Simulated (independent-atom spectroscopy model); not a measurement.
Calculated: angle-resolved photoelectron peak ratio of a uniform film on a substrate, with effective attenuation lengths from TPP-2M inelastic mean free paths (nominal band gaps) corrected for elastic scattering by the single-scattering albedo, Dirac-Hartree-Slater cross sections, magic-angle geometry in the dipole approximation. Angles are from the surface normal. Film AlN (3.15 g/cm³) on Si (2.33 g/cm³), photon energy 5414.7 eV, peaks Al 1s (film) and Si 1s (substrate).

Attenuation lengths: 6.81 nm for the film peak in the film, 6.37 nm for the substrate peak in the film and 6.42 nm in the substrate.

Question: The model is R = R∞·[1 − exp(−d/(L_f cos θ))]/exp(−d/(L_s cos θ)), with L_f and L_s the lengths of the film and substrate peaks in the film, and R∞ = 0.7457 the ratio of the two bulk signals. How thick is the film?

```
emission angle (°)  film/substrate ratio
                 0                0.0430
                10                0.0437
                20                0.0458
                30                0.0499
                40                0.0567
                45                0.0616
                50                0.0681
                55                0.0767
```

Answer: d = 0.38 nm. At normal emission 1 − exp(−d/L_f) = 0.0543 and exp(−d/L_s) = 0.942, which gives R ≈ 0.0430.
